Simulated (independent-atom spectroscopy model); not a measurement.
Simulated ion backscattering from a thin film (Rutherford cross sections with L'Ecuyer screening, mean atomic weights, no energy loss or resonances); ideal resolution, and atoms about as light as the ion give no peak. Conditions: 3 MeV ⁷Li ions, scattering angle 170°.

**Question.** Which composition gives this spectrum?

```csv
energy (keV),relative intensity
2042,48.2
2276,91.6
2517,100.0
```

In this model the signal per atom, relative to the largest, is 0.241 for the peak at 2042, 0.458 for the peak at 2276, 1.00 for the peak at 2517.

A. Tb₂Ge₂Ru
B. Tb₃Ge₃Ru₂
C. TbGeRu
D. TbGe₂Ru₂

**Answer.** D. Assignments: 2042 Ge, 2276 Ru, 2517 Tb. Intensity over signal per atom gives Ge 48.2/0.241 ≈ 200, Ru 91.6/0.458 ≈ 200, Tb 100.0/1.00 ≈ 100, in the ratio 2 : 2 : 1.
